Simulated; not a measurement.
Crystals of one structure type (zinc blende) and one family of elements, relaxed and computed with an electronic-structure code at the PBEsol level (PAW).

```csv
crystal,V (Å³/atom),B₀ by P(V) fit (GPa)
BN,5.86,385
AlN,10.49,200
GaN,11.38,188
BAs,13.55,140
AlAs,22.84,72.1
InP,25.39,?
AlSb,29.18,53.7
```

Task: Fit a straight line to ln B₀ against ln V and predict the withheld value.

Result: Least squares on the 6 shown rows: ln B₀ = -1.25 × ln V + (8.211), with a scatter of 4 %. For InP this gives 64.6. The run itself gave 66.8, within the scatter.

All cells were relaxed under the symmetry of their starts (and spin orders); stability against distortions was not tested throughout. Spin–orbit coupling is left out wherever it is not named.

Potentials: the later of the program's two PAW sets.
